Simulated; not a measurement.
The end point of a relaxation of As. Level of theory: PBEsol (plane waves to 420 eV, PAW, scalar-relativistic).

```
CELL_PARAMETERS angstrom
      1.89084     1.09167     3.36669
     -1.89084     1.09167     3.36669
      0.00000    -2.18335     3.36669
ATOMIC_POSITIONS crystal
  As 0.73026 0.73026 0.73026
  As 0.26974 0.26974 0.26974
```

**Question.** Find the space group and the Wyckoff positions (tolerance 0.01 Å).

**Answer.** Space group R-3m, hexagonal axes (No. 166); a = b = 3.782 Å, c = 10.100 Å, α = β = 90.00°, γ = 120.00°

| atom | site | symmetry | x | y | z |
|---|---|---|---|---|---|
| As | 6c | 3m | 0.0000 | 0.0000 | 0.2697 |

This is the AFLOW prototype A_hR2_166_c (A7, as in As).

**Question.** Give the shortest distances between elements (the closest pairs, up to four, under 3.6 Å).

**Answer.** As–As 2.53 Å.

| Property | Value |
|---|---|
| Volume per atom | 20.85 Å³ |
| Band gap | no gap (metallic) |
| Density of states at the Fermi level | about 0.063 states/eV/atom (0.05 eV Fermi–Dirac broadening, 15×15×15 k-mesh) |

No spin polarisation in the result.

The run could not lose the symmetry of its start.

It was reached from a disturbed copy of a I4/mmm (No. 139) cell, against which it lies -0.03 eV/atom.
